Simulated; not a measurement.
HfGeSe:
```cif
data_Ge2Hf2Se2
_chemical_formula_sum 'Se2 Ge2 Hf2'
_space_group_name_H-M_alt 'P4/nmm :1'
_space_group_IT_number 129
_space_group_name_Hall 'P 4ab 2ab -1ab'
_cell_length_a 3.72831
_cell_length_b 3.72831
_cell_length_c 8.24696
_cell_angle_alpha 90.000
_cell_angle_beta 90.000
_cell_angle_gamma 90.000
loop_
_space_group_symop_operation_xyz
  'x, y, z'
  '-y+1/2, x+1/2, z'
  '-x, -y, z'
  'y+1/2, -x+1/2, z'
  'x+1/2, -y+1/2, -z'
  '-y, -x, -z'
  '-x+1/2, y+1/2, -z'
  'y, x, -z'
  '-x+1/2, -y+1/2, -z'
  'y, -x, -z'
  'x+1/2, y+1/2, -z'
  '-y, x, -z'
  '-x, y, z'
  'y+1/2, x+1/2, z'
  'x, -y, z'
  '-y+1/2, -x+1/2, z'
loop_
_atom_site_label
_atom_site_type_symbol
_atom_site_symmetry_multiplicity
_atom_site_Wyckoff_symbol
_atom_site_fract_x
_atom_site_fract_y
_atom_site_fract_z
_atom_site_occupancy
Se1 Se 2 c 0.50000 0.00000 0.38018 1
Ge1 Ge 2 a 0.00000 0.00000 0.00000 1
Hf1 Hf 2 c 0.00000 0.50000 0.26143 1
```

Relaxed at zero pressure with DFT-PBE with PAW potentials.

Q: The volume is raised by 9 % and shape and atoms relax at that volume. What pressure results, and how do the axes share the change?

A: -0.9 GPa; a -2.5 %, b -2.5 %, c 14.7 %; the energy rises by 30 meV/atom.

Q: Give the new structure.

A: 
Space group P4/nmm, origin choice 1 (No. 129); a = 3.6342 Å, b = 3.6342 Å, c = 9.4610 Å, α = 90.00°, β = 90.00°, γ = 90.00°

```csv
atom,site,symmetry,x,y,z
Se,2c,4mm,0.5000,0.0000,0.3481
Ge,2a,-4m2,0.0000,0.0000,0.0000
Hf,2c,4mm,0.0000,0.5000,0.2300
```

The phase is kept; no other phase was compared at this pressure.

The workflow started from an entry of the Crystallography Open Database (COD). Its standing as an ambient phase is unchecked. The cell was relaxed with PBE under the symmetry of its start; its stability against distortions is not shown here. No spin polarisation was allowed. Scalar-relativistic: spin–orbit coupling is off unless named, which matters more the heavier the elements.

Potentials: the later of the program's two PAW sets.
